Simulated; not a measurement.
# PaPb (space group I4_1/amd, from a cell of ThPb)

Computed with an electronic-structure code (plane waves, PAW, 420 eV cutoff): PBE, scalar-relativistic, collinear spin, Γ-centred 10×10×10 mesh, 0.05 eV Gaussian smearing. The datasets are the program's generated set soft_2.

```cif
data_structure
_symmetry_space_group_name_H-M 'I4_1/amd:1'
_symmetry_Int_Tables_number 141
_cell_length_a 4.5908
_cell_length_b 4.5908
_cell_length_c 10.6239
_cell_angle_alpha 90.000
_cell_angle_beta 90.000
_cell_angle_gamma 90.000
_cell_volume 223.90
loop_
_atom_site_label
_atom_site_type_symbol
_atom_site_symmetry_multiplicity
_atom_site_Wyckoff_symbol
_atom_site_fract_x
_atom_site_fract_y
_atom_site_fract_z
_atom_site_occupancy
Pa1 Pa 4 a 0.00000 0.00000 0.00000 1
Pb1 Pb 4 b 0.50000 0.50000 0.00000 1
```

This is a trial structure made by placing the elements on a prototype's sites, so it needn't be the stable form.

Magnetic state: ferromagnetic, site spin moments Pa 0.99 μB.

The cell above was scaled in volume, and shape and atoms were relaxed at each volume within its symmetry. Energies are counted from the cell above.

The cell is relaxed to zero pressure at this level.

| V (Å³/atom) | ΔE (meV/atom) | P (GPa) | largest moment (μB) |
| --- | --- | --- | --- |
| 26.45 | 19.2 | 4.4 | 0.89 |
| 26.87 | 9.6 | 3.0 | 0.92 |
| 27.43 | 2.1 | 1.3 | 0.95 |
| 27.99 | 0.0 | -0.1 | 0.99 |
| 28.55 | 2.8 | -1.5 | 1.02 |
| 29.11 | 10.0 | -2.7 | 1.05 |
| 29.95 | 28.2 | -4.2 | 1.09 |
| 30.79 | 53.9 | -5.5 | 1.12 |

Question: What do the points give for the equilibrium volume, the bulk modulus and its pressure derivative (third-order Birch–Murnaghan)?

Answer: V0 = 27.94 Å³/atom, B0 = 71 GPa, B0′ = 4.2.

B0·V0 = 70.5 GPa × 27.94 Å³ = 12.30 eV/atom sets the scale: near the minimum ΔE ≈ ½ B0 V0 x², with x = V/V0 − 1, and a pressure of 0.7 GPa squeezes the volume by about 1 %. At the ends of the curve: x = −5.3 % predicts 17.5 meV/atom and the run gives 19.2; x = +10.2 % predicts 64.0 meV/atom and the run gives 53.9. Compression costs more and expansion less than the parabola says, since the crystal stiffens as it shrinks; B0′ measures that.

The moment grows with the volume: wider spacing narrows the bands, and exchange then polarises them more fully.

Scalar-relativistic only: spin–orbit splittings of the heavy atoms' levels are missing. The run wasn't fully tested for a lower electronic state. Site moments are of spin, integrated over atomic spheres. The moments were started parallel, and the real magnetic order may be another. The run is a metal.

Run times: 4 of the runs behind this (inputs of 4 atoms) needed 92 s to 3.1 min of wall time each, on 2 threads (processor not recorded). The program was a development build.
